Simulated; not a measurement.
NaNbO$_{3}$ (cubic perovskite)

```cif
data_NaNbO3
_chemical_formula_sum 'Na1 Nb1 O3'
_space_group_name_H-M_alt 'Pm-3m'
_space_group_IT_number 221
_space_group_name_Hall '-P 4 2 3'
_cell_length_a 3.94835
_cell_length_b 3.94835
_cell_length_c 3.94835
_cell_angle_alpha 90.000
_cell_angle_beta 90.000
_cell_angle_gamma 90.000
loop_
_atom_site_label
_atom_site_type_symbol
_atom_site_symmetry_multiplicity
_atom_site_Wyckoff_symbol
_atom_site_fract_x
_atom_site_fract_y
_atom_site_fract_z
_atom_site_occupancy
Na1 Na 1 a 0.00000 0.00000 0.00000 1
Nb1 Nb 1 b 0.50000 0.50000 0.50000 1
O1 O 3 c 0.00000 0.50000 0.50000 1
```

E(V) scan at fixed shape, V₀ the volume above. Symmetry pins the atoms to their sites.

The numbers are results of r2SCAN (plane waves to 500 eV, PAW, scalar-relativistic), not measurements. k mesh 8×8×8 (Γ-centred), Fermi-Dirac smearing 0.05 eV. Energies are smeared free energies. NaNbO3 is run without spin polarisation. NaNbO3 was relaxed with its symmetry unable to fall. This is a high-temperature form of NaNbO3. The zero of ΔE is the relaxed starting cell.

**Question.** Predict the ΔE (meV/atom) at V/V₀ = 0.940, 0.955, 0.970, 0.985, 1.015, 1.030, 1.045, 1.060.

**Answer.** 
```json
[
 {"V/V₀": "0.940", "ΔE (meV/atom)": "30.7"},
 {"V/V₀": "0.955", "ΔE (meV/atom)": "16.8"},
 {"V/V₀": "0.970", "ΔE (meV/atom)": "7.3"},
 {"V/V₀": "0.985", "ΔE (meV/atom)": "1.8"},
 {"V/V₀": "1.015", "ΔE (meV/atom)": "1.7"},
 {"V/V₀": "1.030", "ΔE (meV/atom)": "6.5"},
 {"V/V₀": "1.045", "ΔE (meV/atom)": "14.3"},
 {"V/V₀": "1.060", "ΔE (meV/atom)": "24.8"}
]
```

(A scan under strain: stresses follow from slopes of the energy per volume, elastic moduli from its curvatures.)
